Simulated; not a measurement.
Notes on CdH₂

```xyz
3
Lattice="0.0000 2.4633 2.4633 2.4633 0.0000 2.4633 2.4633 2.4633 0.0000" Properties=species:S:1:pos:R:3 pbc="T T T"
Cd    0.0000    0.0000    0.0000
H     1.2317    1.2317    1.2317
H     3.6950    3.6950    3.6950
```

Method: PBEsol, no spin polarisation; PAW, plane waves to 420 eV, 12×12×12 Γ-centred mesh, gaussian occupations (width 0.2915 eV), atoms fixed.

Question: What is the formation energy?

Answer: 0.51 eV an atom against the elements' usual phases (free molecules for gases, crystals otherwise, with no correction for O₂ or N₂), so at this geometry it isn't bound against them. Relaxing would lower it.

Question: What happens at the Fermi level?

Answer: It is a metal, with about 0.88 states/eV a cell as the mean within 0.25 eV of the Fermi level, mostly H s (58 %) and Cd s (32 %).

Question: What do density and ELF say about some of the short contacts?

Answer: Cd–H at 2.13 Å: least valence density 0.28 e/Å³ and ELF 0.27 there. H–H at 2.46 Å: least valence density 0.13 e/Å³ and ELF 0.16 there. These are pseudo-fields; inside the PAW spheres they differ from the all-electron ones.

Question: Which element gives electrons and which takes them?

Answer: Bader charges in e: Cd +0.69, H -0.34. In the mean Cd gives up most and H takes most.

Question: What does the stress say?

Answer: The pressure is 4.0 GPa (compression positive), so with the atoms held at these fractions the cell would first expand.

Origin: a known structure type with other elements, at an estimated volume, so it need not be a known compound. Caveats: wide smearing.

Run time: the run behind this (3 atoms in its input) took 17 s (wall time) on one thread (processor not recorded). The program was a development build.
